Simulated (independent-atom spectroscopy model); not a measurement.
## X-ray reflectivity of WS₂ / Ag / C / SiO₂

Model calculation of the specular X-ray reflectivity by Parratt recursion with Névot-Croce roughness and Henke factors; no beam divergence or background; θ is the grazing angle of incidence, not 2θ. Photon energy 8047.8 eV; layers from the top.

```
layer  density (g/cm³)  thickness (nm)  roughness of its top (nm)
  WS₂             6.65            2.72                       0.18
   Ag            10.22            2.79                       0.28
    C             1.97            30.1                        0.9
 SiO₂              2.2       substrate                       0.14
```

(θ (°), log₁₀ R): (0.080, -0.01), (0.110, -0.02), (0.140, -0.03), (0.170, -0.04), (0.200, -0.05), (0.230, -0.13), (0.260, -0.20), (0.290, -0.28), (0.320, -0.33), (0.350, -0.41), (0.380, -0.51), (0.410, -0.59), (0.440, -0.67), (0.470, -0.79), (0.500, -0.91), (0.530, -1.02), (0.560, -1.14), (0.590, -1.28), (0.620, -1.45), (0.650, -1.59), (0.680, -1.74), (0.710, -1.94), (0.740, -2.17), (0.770, -2.39), (0.800, -2.60), (0.830, -2.87), (0.860, -3.21), (0.890, -3.54), (0.920, -3.63), (0.950, -3.48), (0.980, -3.30), (1.010, -3.21), (1.040, -3.18), (1.070, -3.13), (1.100, -3.06), (1.130, -3.03), (1.160, -3.06), (1.190, -3.10), (1.220, -3.10), (1.250, -3.10), (1.280, -3.16), (1.310, -3.24), (1.340, -3.27), (1.370, -3.29), (1.400, -3.35), (1.430, -3.44), (1.460, -3.49), (1.490, -3.50), (1.520, -3.54), (1.550, -3.62), (1.580, -3.66), (1.610, -3.65), (1.640, -3.67), (1.670, -3.73), (1.700, -3.77), (1.730, -3.77), (1.760, -3.78), (1.790, -3.84), (1.820, -3.90), (1.850, -3.90)

The reflectivity stays below one half from 0.32° on. Away from its ends the grid shows 1 minimum deeper than 0.02 in log₁₀ R, and log₁₀ R is -3.9 at 1.85°.
